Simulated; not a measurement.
SiC in space group Pm-3n (No. 223; Si on 6c, C on 6d) under volume change, the unnamed program at the r²SCAN level (PAW), scaled uniformly.

| V (Å³/atom) | E − E(relaxed) (meV/atom) | P (GPa) | gap on the k-mesh (eV) |
|---|---|---|---|
| 11.431 | (withheld) | (withheld) | (withheld) |
| 11.808 | 27.9 | 12.45 | 2.13 |
| 12.185 | 6.6 | 5.78 | 2.12 |
| 12.562 | 0.0 | 0.01 | 2.11 |
| 12.939 | 6.0 | -4.97 | 2.10 |
| 13.315 | (withheld) | (withheld) | (withheld) |
| 13.692 | 49.1 | -12.97 | 2.06 |

**Question.** What belongs in the gaps?

**Answer.** 
- 13.315, E − E(relaxed) (meV/atom): 22.8
- 13.315, P (GPa): -9.26
- 13.315, gap on the k-mesh (eV): 2.08
- 11.431, E − E(relaxed) (meV/atom): 66.0
- 11.431, P (GPa): 20.18
- 11.431, gap on the k-mesh (eV): 2.13

**Question.** What does a third-order Birch–Murnaghan fit give for V₀, B₀ and B′?

**Answer.** V₀ = 12.56 Å³/atom, B₀ = 178 GPa, B′ = 3.9.

**Question.** How does the gap respond to pressure near equilibrium?

**Answer.** dE_g/d ln V ≈ -0.4 eV, so dE_g/dP = −(dE_g/d ln V)/B₀ ≈ 2.2 meV/GPa (for the gap sampled on this mesh).

The start of the workflow was typed in or built on a structure type; neither database checked (COD, Materials Project) lists it. It is not the phase usual at ambient conditions (space group No. 186, 216). The r²SCAN relaxation kept the symmetry of its start; its stability against distortions is not shown here.

Potentials: the later of the program's two PAW sets.
